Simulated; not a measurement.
**Profile along the Ge–Si line in hypothetical SiGe (wurtzite)**

hypothetical SiGe (wurtzite)

```
SiGe
1.0
    3.90400     0.00000     0.00000
   -1.95200     3.38096     0.00000
    0.00000     0.00000     6.45490
Ge Si
2 2
Direct
  0.66667   0.33333   0.99956
  0.33333   0.66667   0.49956
  0.66667   0.33333   0.62564
  0.33333   0.66667   0.12564
```

Fields along a shortest Ge–Si line of a (1 -1 0 0) plane (2.41 Å), from Ge to Si, interpolated on the slice's grid (step about 0.2 Å). Level of theory: r2SCAN (plane waves to 500 eV, PAW, scalar-relativistic). k mesh 10×10×5. Near the nuclei the fields are pseudised (PAW); where an atom keeps semicore shells as valence, they peak there. SiGe was placed on the wurtzite prototype; in this space group it isn't among the measured cells at hand, so it is a hypothetical phase, unless it forms under other conditions. SiGe was relaxed with its symmetry unable to fall.

| distance from Ge (Å) | valence electron density (e/Å³) | electron localisation function |
|---|---|---|
| 0.00 | 57.04 | x |
| 0.12 | 48.04 | x |
| 0.24 | 29.00 | x |
| 0.36 | 13.27 | x |
| 0.48 | 5.17 | x |
| 0.60 | 2.11 | 0.22 |
| 0.72 | 1.11 | 0.35 |
| 0.84 | 0.75 | 0.50 |
| 0.96 | 0.62 | 0.63 |
| 1.08 | 0.56 | 0.77 |
| 1.21 | 0.54 | 0.88 |
| 1.33 | 0.54 | 0.92 |
| 1.45 | 0.54 | 0.93 |
| 1.57 | 0.54 | 0.92 |
| 1.69 | 0.50 | 0.86 |
| 1.81 | 0.42 | 0.72 |
| 1.93 | 0.30 | x |
| 2.05 | 0.18 | x |
| 2.17 | 0.09 | x |
| 2.29 | 0.05 | x |
| 2.41 | 0.03 | x |

x: too close to a nucleus for the ELF to mean much.

Density on the Ge–Si line (2.41 Å) at its midpoint: 0.54 e/Å³. ELF at that point: 0.88. ELF maximum in the middle third of the Ge–Si line: 0.93, 1.4 Å from Ge.
